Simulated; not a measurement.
# Levels of theory on PaTe2 (fluorite start)

The compound was started in one structure type and brought to zero pressure at each level (plane-wave PAW code unnamed, Gaussian smearing of 0.05 eV, scalar-relativistic unless SOC, spin–orbit coupling, is named). PBE+U (3 eV): U_eff = 3 eV on Pa 5f.

The start came from a table of structure types; no claim is made that the compound takes it.

The cell at PBEsol (neighbours within 15 % of each site's shortest distance, so a longer bond may be listed from one end only): It takes space group Fm-3m (No. 225, cubic). The conventional cell has a = 7.264 Å, b = 7.264 Å, c = 7.264 Å, α = 90.00°, β = 90.00°, γ = 90.00°. Pa (site symmetry m-3m) has 8 Te at 3.15 Å as nearest neighbours. Te (site symmetry -43m) is surrounded by 4 Pa at 3.15 Å.

```csv
level,cutoff (eV),k-mesh,final group,a (Å),V (Å³/atom),gap (eV),B0 (GPa),E_f (eV/atom),largest moment (μB),moments
PBEsol,420,8×8×8,Fm-3m,7.264,31.94,metal,62,-0.64,0.85,parallel
PBE+U (3 eV)†,420,8×8×8,Fm-3m,7.504,35.21,metal,55,–,1.02,parallel
```

Q: What does PBE (420 eV, 8×8×8 mesh) give?

A: final group Fm-3m, a (Å) 7.412, V (Å³/atom) 33.93, gap (eV) metal, B0 (GPa) 53, E_f (eV/atom) -0.72, largest moment (μB) 0.97, moments parallel.

Volumes against PBE: PBEsol −5.9 %, PBE+U (3 eV) +3.8 %. PBEsol < PBE is the usual order of volumes: a stronger gradient correction lowers the energy of inhomogeneous, expanded densities and so lengthens the bonds (here 2.0 % in length from PBEsol to PBE, a third of the change in volume). Of these two, the larger cell is the softer: stretching the PBEsol crystal to the PBE volume along its own (Murnaghan) curve would take its modulus to B0 (V0/V)^B0′ = 62 × (31.94/33.93)^4.6 = 47 GPa, against 53 GPa found, so volume alone would soften it more than is found. With the Hubbard U the volume changes by +3.8 %, the largest moment goes from 0.97 to 1.02 μB and no gap opens. A U of this size suits oxides; in a cell that is metallic at this level it probably overlocalises the f shell, so this row may be more error than cure. The formation energy spans 0.08 eV/atom over the functionals (PBE lowest, PBEsol highest); the spread holds the functional's effect on the elements as well as on the compound.

† A lower electronic state or magnetic order may exist, which would shift these entries. The magnetic order is the one that the runs kept or chose among a few; it needn't be the lowest. The heavy elements are treated without spin–orbit coupling. The moments of Pa are spin moments without spin–orbit coupling; the orbital moment opposes the spin and is often the larger, so measured totals differ in size and sign. The PAW datasets are PBE ones. E_f is the formation energy from the elements run alike, at 0 K, without zero-point energy or dispersion between the molecules, chains or layers of the solid elements; it is good to about 0.01 eV/atom as a calculation, less where an element has an open f shell.

All runs used the PAW datasets of the set soft_2.

Run times: 21 of the runs behind this (inputs of 3 atoms) needed 6 s to 3.6 min of wall time each (median 76 s), on 2 to 4 threads of Arm Neoverse N1 or Arm Neoverse V2 (where recorded). Among them: PBEsol single point (4 runs), 6 to 6.8 s each on 4 threads; PBE+U single point (7 runs), 62 to 79 s each on 2 threads; PBE single point (7 runs), 2.2 to 3.6 min each on 2 threads. Launch command of the longest: `dft run input.yaml --threads 2 --pin off --max-ram 3072MiB --backend cpu --events-out ev --progress --plain --runs-dir out`. This isn't a like-for-like benchmark. Some hosts were shared with other jobs. The program was a development build.
